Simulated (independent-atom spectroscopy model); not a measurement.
Simulated: specular X-ray reflectivity by Parratt recursion with Névot-Croce roughness and Henke factors; no beam divergence or background; θ is the grazing angle of incidence, not 2θ. Photon energy 8047.8 eV (λ = 1.5406 Å).

Question: A film of AlN lies on GaAs (density 5.32 g/cm³, roughness 0.34 nm). What thickness, density and surface roughness give this curve?

| θ (°) | log₁₀ R |
| --- | --- |
| 0.1 | -0.01 |
| 0.15 | -0.01 |
| 0.2 | -0.01 |
| 0.25 | -0.03 |
| 0.3 | -0.11 |
| 0.35 | -1.42 |
| 0.4 | -2.47 |
| 0.45 | -3.24 |
| 0.5 | -2.86 |
| 0.55 | -2.67 |
| 0.6 | -2.62 |
| 0.65 | -2.65 |
| 0.7 | -2.73 |
| 0.75 | -2.85 |
| 0.8 | -3.01 |
| 0.85 | -3.21 |
| 0.9 | -3.45 |
| 0.95 | -3.76 |
| 1 | -4.16 |
| 1.05 | -4.76 |
| 1.1 | -6.02 |
| 1.15 | -5.38 |
| 1.2 | -4.82 |
| 1.25 | -4.58 |
| 1.3 | -4.47 |
| 1.35 | -4.44 |
| 1.4 | -4.47 |
| 1.45 | -4.54 |
| 1.5 | -4.65 |
| 1.55 | -4.81 |
| 1.6 | -5.00 |
| 1.65 | -5.24 |
| 1.7 | -5.53 |
| 1.75 | -5.84 |
| 1.8 | -6.03 |
| 1.85 | -6.01 |
| 1.9 | -5.89 |
| 1.95 | -5.79 |
| 2 | -5.74 |
| 2.05 | -5.73 |
| 2.1 | -5.75 |
| 2.15 | -5.81 |
| 2.2 | -5.89 |
| 2.25 | -5.99 |
| 2.3 | -6.10 |
| 2.35 | -6.23 |
| 2.4 | -6.34 |
| 2.45 | -6.44 |
| 2.5 | -6.52 |
| 2.55 | -6.57 |

Answer: The curve was made with thickness 6.16 nm, density 3.09 g/cm³ and roughness 0.76 nm. In a fit the fringe spacing fixes the thickness, the fringe contrast the density (the film is lighter than the substrate, whose critical angle can dominate), and the decay at high angle the roughness. Three successive clear minima on this grid, from 0.45° to 1.8°, give λ/(2Δsin θ) ≈ 6.5 nm without a refraction correction.
